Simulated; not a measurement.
Input:

SnSb$_{2}$Te$_{4}$:
```
SnSb2Te4
1.0
    2.16260     1.24858    13.59432
   -2.16260     1.24858    13.59432
    0.00000    -2.49716    13.59432
Sn Sb Te
1 2 4
Cartesian
  0.00000   0.00000   0.00000
  0.00000   0.00000  23.35465
  0.00000   0.00000  17.42832
  0.00000   0.00000  35.27145
  0.00000   0.00000   5.51152
  0.00000   0.00000  29.06982
  0.00000   0.00000  11.71315
```

This is the PBE+D3(BJ)-relaxed structure.

Question: All from DFT-PBE+D3(BJ) with PAW potentials, unless another level is named. Predict the electronic character.

Answer: no gap, with almost no states at the Fermi level (zero-gap or semimetallic).

Question: Next, the gap with spin–orbit coupling?

Answer: about 0.16 eV on the mesh and path.

Question: And the formation energy from the elements (no fitted shifts)?

Answer: -0.17 eV/atom.

Space group R-3m. The first step of the workflow began from a Materials Project structure, measured or hypothetical; the Crystallography Open Database files this formula in space group No. 166, but the cells were not matched. Its standing as an ambient phase is unchecked. The cell was relaxed with PBE+D3(BJ) under the symmetry of its start; whether a distortion lowers the energy is not shown. The references are the lowest solids computed at this level, not always the standard phases. Spin–orbit coupling is left out wherever it is not named.

Potentials: the later of the program's two PAW sets.
